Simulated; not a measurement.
Simulated powder pattern, Cu Kα, λ = 1.54184 Å (kinematic, ideal powder, no thermal factors, no anomalous dispersion; the 30 strongest lines at most, above 1 %, up to 2θ = 90°):

| 2θ (°) | I/Imax (%) |
|---|---|
| 13.92 | 39 |
| 19.73 | 39 |
| 24.22 | 36 |
| 28.04 | 100 |
| 31.43 | 23 |
| 34.52 | 20 |
| 40.07 | 77 |
| 42.62 | 13 |
| 45.05 | 9.7 |
| 47.38 | 16 |
| 49.62 | 27 |
| 51.80 | 6.0 |
| 53.91 | 12 |
| 57.97 | 13 |
| 59.93 | 7.9 |
| 61.85 | 5.8 |
| 63.75 | 6.5 |
| 65.61 | 36 |
| 67.44 | 5.6 |
| 69.25 | 2.8 |
| 72.81 | 27 |
| 74.56 | 2.6 |
| 76.30 | 6.5 |
| 78.02 | 4.8 |
| 81.44 | 5.1 |
| 83.14 | 3.5 |
| 86.51 | 8.7 |
| 88.20 | 2.9 |
| 89.88 | 3.1 |

The pattern belongs to a structure relaxed with plane-wave PAW HSE06.

The compound is CsPbI3.

### Question
Give the crystal system and the lattice parameters.

### Answer
cubic, Pm-3m; a = 6.364 Å.

This is a known high-temperature phase of the composition, computed here at zero pressure and temperature. The relaxation, on a 4×4×4 k-mesh, ended at a stress of about 0.001 GPa. The HSE06 relaxation kept the symmetry of its start; its stability against distortions is not shown here. Spin–orbit coupling is left out wherever it is not named.

Potentials: the later of the program's two PAW sets.
